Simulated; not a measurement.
A geometry of BaF2 away from equilibrium: step 3 of the relaxation of a relaxed BaF2 cell, doubled along one cell vector, shaken by Gaussian noise of σ = 0.08 Å a coordinate. Computed with PBE (plane waves to 420 eV, PAW, scalar-relativistic). Γ-centred k-mesh 7×4×4 on the run's cell (coarser than for final values), Fermi–Dirac smearing 0.05 eV.

```
CELL_PARAMETERS angstrom
      3.48322     0.00056     0.00025
      0.00113     6.95302     0.00133
      0.00051     0.00138     7.11765
ATOMIC_POSITIONS crystal
  Ba 0.45889 0.24168 0.50228
  Ba 0.50820 0.74281 0.49978
  F  0.99168 0.98578 0.67589
  F  0.94933 0.49310 0.67771
  F  0.95801 0.00647 0.32082
  F  0.99195 0.49998 0.32765
```

Question: Predict the force on each atom, in eV/Å.

Answer: 
```json
[
 {"atom": "Ba1", "Fx": "-0.06", "Fy": "0.06", "Fz": "-0.03"},
 {"atom": "Ba2", "Fx": "-0.01", "Fy": "0.00", "Fz": "-0.01"},
 {"atom": "F3", "Fx": "0.04", "Fy": "0.04", "Fz": "-0.11"},
 {"atom": "F4", "Fx": "0.01", "Fy": "-0.07", "Fz": "-0.03"},
 {"atom": "F5", "Fx": "-0.04", "Fy": "-0.01", "Fz": "0.18"},
 {"atom": "F6", "Fx": "0.06", "Fy": "-0.02", "Fz": "0.00"}
]
```

Question: What is the pressure?

Answer: -0.1 GPa, compression positive.

No spin polarisation in the result.

Of the parent cell (P4/mmm (No. 123)): it is a generated cell of BaF2: the first start was made by a random draw of sites in a space group, and the end was not matched to a known phase here, so it may be hypothetical. Known forms of BaF2 include space group No. 225.
